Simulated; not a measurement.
KNbO3 (tetragonal-perovskite type, space group P4mm)

```
KNbO3
1.0
    3.99203     0.00000     0.00000
    0.00000     3.99203     0.00000
    0.00000     0.00000     4.22854
Nb K O
1 1 3
Direct
  0.50000   0.50000   0.45902
  0.00000   0.00000   0.94140
  0.50000   0.50000   0.89232
  0.50000   0.00000   0.40663
  0.00000   0.50000   0.40663
```

Equation-of-state scan: isotropic scaling of the cell above, V₀ being its volume. The atoms relax within the cell's symmetry.

Computed with PBE (plane waves to 420 eV, PAW, scalar-relativistic). k mesh 8×8×8 (Γ-centred), Fermi-Dirac smearing 0.05 eV. The energy includes the smearing's −TS. Stress and pressure are positive under compression. With the shape held, the modulus is that of even scaling; a crystal free to change shape is softer. KNbO3 is run without spin polarisation. KNbO3 was relaxed with its symmetry unable to fall. The PAW data are the program's earlier set. This is a high-temperature form of KNbO3. The zero of ΔE is the relaxed starting cell.

| V/V₀ | ΔE (meV/atom) | P (GPa) |
|---|---|---|
| 0.900 | 66.2 | 17.6 |
| 0.925 | 35.2 | 12.1 |
| 0.950 | 14.8 | 7.4 |
| 0.975 | 3.5 | 3.4 |
| 1.000 | 0.0 | 0.0 |
| 1.025 | 3.1 | -2.9 |
| 1.050 | 11.9 | -5.4 |
| 1.075 | 25.5 | -7.5 |
| 1.100 | 43.2 | -9.3 |

Key numbers:

The pressure at the smallest volume comes out as 17.6 GPa, the energy cost of the largest compression is 66.2 meV/atom and the energy cost of the largest expansion is 43.2 meV/atom. The bulk modulus at fixed cell shape B₀ (third-order Birch-Murnaghan fit) is 126 GPa, the pressure derivative B₀′ (fit) is 5.4 and the equilibrium volume of the fit is 13.48 Å³/atom. The pressure for 5 % compression (fit) is 7.4 GPa.

(Under strain, the slope of the energy per volume gives the stress and its curvature an elastic modulus.)
